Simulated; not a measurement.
Ta₂CF₂:
```yaml
crystal:
  lattice:
    - [2.97059, 0.00000, 0.00000]
    - [-1.48530, 2.57261, 0.00000]
    - [0.00000, 0.00000, 37.00000]
  atoms:
    - { symbol: F, position: [0.00000, 0.00000, 0.42498] }
    - { symbol: Ta, position: [0.66667, 0.33333, 0.46339] }
    - { symbol: C, position: [0.00000, 0.00000, 0.50000] }
    - { symbol: Ta, position: [0.33333, 0.66667, 0.53661] }
    - { symbol: F, position: [0.00000, 0.00000, 0.57502] }
```
The layer is periodic in x and y and isolated along z.

Relaxed with r²SCAN+D4.

### Question
Decompose the optical modes at Γ and say which are infrared and Raman allowed.

### Answer
Point group -3m: 2A1g + 2A2u + 2Eg + 2Eu. Infrared: A2u, Eu. Raman: A1g, Eg.

### Question
Assign frequencies (DFPT, plane-wave PAW r²SCAN+D4).

### Answer
Eg 87, A1g 180, Eu 255, Eg 259, A1g 473, A2u 480, Eu 605, A2u 717 cm⁻¹.

Space group P-3m1 (M2XT2 MXene (hcp sites)-type). The layer was typed in or built on a layer type; whether it exists free-standing was not checked. Symmetry was held in the r²SCAN+D4 relaxation; its stability against distortions is not shown here. The run is not spin-polarised. As this level gives no gap, phonon frequencies hold no LO–TO term and depend on the k-mesh and smearing (Fermi–Dirac, 0.1 eV here). Scalar-relativistic: spin–orbit coupling is off unless named, which matters more the heavier the elements.

Potentials: the later of the program's two PAW sets.
